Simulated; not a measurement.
input.yaml:

```yaml
crystal:
  lattice:
    - [3.9025224416, 0.0, 0.0]
    - [0.0, 3.9025224416, 0.0]
    - [0.0, 0.0, 3.9025224416]
  atoms:
    - { symbol: Cm, position: [0.0, 0.0, 0.0], spin: 7.52 }
    - { symbol: Pb, position: [0.5, 0.5, 0.5] }
basis:
  ecutwfc: 420
  ecutrho_ratio: 4
kpoints:
  mp_grid: { grid: [10, 10, 10] }
hamiltonian:
  xc: pbesol
scf:
  occupations: { method: gaussian, width: 0.05 }
output:
  forces: true
  stress: true
  eigenvalues: true
  populations: true
magnetization:
  spin_polarized: true
```

The start was a prototype's sites filled with these elements, not a measured cell.

Question: Predict the main results.

Answer: Pressure -2.8 GPa, gap on the mesh zero (metallic), site spin moments Cm 6.83; Pb -0.06 μB (PBEsol, scalar-relativistic).

What the program printed, in part:

```
Pseudopotentials: kind: paw
Pseudopotential: Cm, paw, valence charge 18, recommended cutoff 420 eV (normal), Cm.paw
Pseudopotential: Pb, paw, valence charge 14, recommended cutoff 420 eV (normal), Pb.paw
Crystal: 2 atoms, lattice volume = 59.434 Å³
Basis set: ecut = 420 eV, 1189 PW (Γ), exchange–correlation on 54×54×54 points (8 copies of the dense FFT grid, shifted against one another)
Bands: 24, of which v1, the nominal top of the filled ones, is band 16 counted from 1 (15 counted from 0)
Symmetry: 48 space group operations
Space group: Pm-3m (ITA 221), of the structure as read, at distance tolerance 3.9e-5 Å
Magnetic group: BNS 221.92 (UNI 1594), of the structure as read, at distance tolerance 3.9e-5 Å
k-points: 56 of 1000
Initial density: superposition of atomic densities (chi_scale 0.1, normalization cell, long waves kept (reshape's long-wave potential 0.00 eV rms))
Starting moments: Σ|m| = 7.52 μB on 1 of 2 sites
Initial wavefunctions: pseudopotential atomic-orbital guess
Functional: x = pbesol(κ = 0.804, μ = 0.12346), c = pbesol(β = 0.046)
```

```
SCF iter   1: F=—  HF=-27750.772029 eV  |F-HF|=—  |Δ(HF+E_count)|=         —  Δρ=3.32e-2 (↑3.32e-2 ↓3.08e-2)  dr2=5.35e0  dr2_m=1.22e-2  M=7.460 μB ∫|m|=7.483 μB
Mixer restart at iter 1: flushing history
SCF iter   2: F=—  HF=-27750.005328 eV  |F-HF|=—  |Δ(HF+E_count)|=   7.67e-1  Δρ=2.21e-2 (↑2.02e-2 ↓2.21e-2)  dr2=2.56e0  dr2_m=8.14e-3  M=7.363 μB ∫|m|=7.395 μB
SCF iter   3: F=—  HF=-27749.340566 eV  |F-HF|=—  |Δ(HF+E_count)|=   6.65e-1  Δρ=7.32e-3 (↑5.68e-3 ↓7.32e-3)  dr2=1.27e-1  dr2_m=7.94e-3  M=7.071 μB ∫|m|=7.172 μB
SCF iter   4: F=—  HF=-27749.310116 eV  |F-HF|=—  |Δ(HF+E_count)|=   3.05e-2  Δρ=2.30e-3 (↑1.96e-3 ↓2.30e-3)  dr2=6.71e-3  dr2_m=2.41e-4  M=6.962 μB ∫|m|=7.110 μB
SCF iter   5: F=—  HF=-27749.317647 eV  |F-HF|=—  |Δ(HF+E_count)|=   7.53e-3  Δρ=1.83e-3 (↑4.82e-4 ↓1.83e-3)  dr2=1.93e-3  dr2_m=5.41e-4  M=6.973 μB ∫|m|=7.123 μB
SCF iter   6: F=—  HF=-27749.322089 eV  |F-HF|=—  |Δ(HF+E_count)|=   4.44e-3  Δρ=5.74e-4 (↑3.21e-4 ↓5.74e-4)  dr2=2.18e-4  dr2_m=7.57e-5  M=7.010 μB ∫|m|=7.154 μB
SCF iter   7: F=—  HF=-27749.322438 eV  |F-HF|=—  |Δ(HF+E_count)|=   3.50e-4  Δρ=1.46e-4 (↑1.07e-4 ↓1.46e-4)  dr2=2.50e-5  dr2_m=3.85e-6  M=7.025 μB ∫|m|=7.168 μB
SCF iter   8: F=—  HF=-27749.322445 eV  |F-HF|=—  |Δ(HF+E_count)|=   6.10e-6  Δρ=2.69e-5 (↑2.51e-5 ↓2.69e-5)  dr2=1.14e-6  dr2_m=1.03e-7  M=7.030 μB ∫|m|=7.171 μB
SCF iter   9: F=—  HF=-27749.322445 eV  |F-HF|=—  |Δ(HF+E_count)|=   2.40e-7  Δρ=1.08e-5 (↑6.57e-6 ↓1.08e-5)  dr2=1.78e-7  dr2_m=4.39e-9  M=7.029 μB ∫|m|=7.170 μB
SCF iter  10: F=—  HF=-27749.322445 eV  |F-HF|=—  |Δ(HF+E_count)|=   2.79e-8  Δρ=3.93e-6 (↑2.44e-6 ↓3.93e-6)  dr2=1.93e-8  dr2_m=1.51e-9  M=7.029 μB ∫|m|=7.170 μB
SCF iter  11: F=-27749.322445 eV  HF=-27749.322445 eV  |F-HF|=2.91e-11  |Δ(HF+E_count)|=   2.38e-8  Δρ=7.28e-7 (↑7.28e-7 ↓6.49e-7)  dr2=5.06e-10  dr2_m=1.04e-10  M=7.029 μB ∫|m|=7.170 μB
```

```
SCF 1 converged in 11 iterations: F = -27749.322445 eV  dr2 = 5.06e-10
SCF converged after 11 iterations
Magnetization: 7.0293 μB (19.5147 up, 12.4853 down)
Absolute magnetization: 7.1756 μB (∫|ρ↑−ρ↓|, with the PAW one-centre terms)
Per-site moments (μB) at R_I (Å): [(6.82699, 1.39412), (-0.05784, 1.39412)]
Free energy (F): -27749.322445 eV
E sigma→0 (E₀):  -27749.320906 eV
Entropy (-TS):   -0.003078 eV (-1.539 meV/atom)
Fermi energy:    13.526547 eV
--- Per-component energies (eV) ---
  E_band       = -6.295619
  E_kinetic    = 647.402976
  E_local      = -2772.761433  (includes V_loc(G=0)·N_el)
  E_nonlocal   = 1140.973851
  E_hartree    = 1063.027948
  E_xc         = -392.145385
  E_vxc        = -322.635911  (∫ρ·V_xc dr)
  E_paw        = -23968.483204  (= ΣΔE_a)
  E_vpaw       = -825.329813  (= ΣTr[D̂ρ^β])
  E_aug_tail   = 0.000047  (compensation charges beyond the density's cutoff)
  E_ewald      = -3467.647922
  E_core_change = 0.313755  (= ΣΔE_core)
  E_smearing   = -0.003078  (= −TS)
--- Forces (eV/Å), atoms counted from 1 ---
  atom   1  Cm     0.00000000     0.00000000     0.00000000
  atom   2  Pb     0.00000000     0.00000000     0.00000000
--- Stress (GPa, compression-positive) ---
       -2.813489       0.000000       0.000000
        0.000000      -2.813489       0.000000
        0.000000       0.000000      -2.813489
  P = ⅓ Tr σ = -2.8135 GPa (-28.135 kbar)
--- Löwdin populations: 2 sites ---
  site symbol       q [e]    m [muB]
     0     Cm     17.8553     7.1476
     1     Pb     14.0874    -0.1219
```

Without a U the 5f levels of Cm lie too near the Fermi level, so their share of the states there, and what hangs on it, is overstated. These numbers lack spin–orbit coupling. Site moments are of spin, integrated over atomic spheres. Only parallel moments were tried, so the real magnetic order may be another.

Time and hardware: the PBEsol single point behind this (2 atoms in its input) took 21 s of wall time on 4 threads (processor not recorded). The program was a development build.
